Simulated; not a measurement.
MnF2:
```
MnF2
1.0
    4.91598     0.00000     0.00000
    0.00000     5.80131     0.00000
    0.00000     0.00000     5.31904
Mn F
4 8
Direct
  0.50000   0.83124   0.75000
  0.50000   0.16876   0.25000
  0.00000   0.66876   0.25000
  0.00000   0.33124   0.75000
  0.27221   0.88988   0.08102
  0.72779   0.11012   0.91898
  0.22779   0.61012   0.58102
  0.77221   0.38988   0.41898
  0.77221   0.61012   0.91898
  0.22779   0.38988   0.08102
  0.72779   0.88988   0.41898
  0.27221   0.11012   0.58102
```
The run is spin-polarised; directions of the spins, atom by atom: ↑ ↑ ↓ ↓ 0 0 0 0 0 0 0 0.

Tensor components refer to the Cartesian frame of this cell.

### Question
Give the high-frequency dielectric tensor and the Born effective charge tensors of the independent atoms from DFPT, PBEsol in a plane-wave PAW code.

### Answer

ε∞:
```
3.14  0.00  0.00
0.00  3.02  0.00
0.00  0.00  3.06
```
Z* of atom 1 (Mn), rows: field, columns: displacement, in e:
```
2.41  0.00  0.12
0.00  2.42  0.00
0.08  0.00  2.53
```
Z* of atom 5 (F), rows: field, columns: displacement, in e:
```
-1.21  -0.39   0.31
-0.40  -1.21  -0.05
 0.29  -0.08  -1.27
```

Space group Pbcn. The first step of the workflow began from a Materials Project structure, measured or hypothetical; the Crystallography Open Database copy checked does not list it. COD files the formula under space group No. 136. Whether it is the stable phase at ambient conditions was not checked. Symmetry was held in the PBEsol relaxation, as lowered by the spin order; its stability against distortions is not shown here. Spin order of the final state: antiferromagnetic, chosen from 4 collinear starts compared on coarse meshes (ties went to the first, and starts can fall back to one state), not a proven ground state. No Hubbard U is applied.

Potentials: the earlier of the program's two PAW sets. The files were generated under PBE; for other functionals the program regenerates the frozen cores, and for LDA and PBEsol the local potential too.
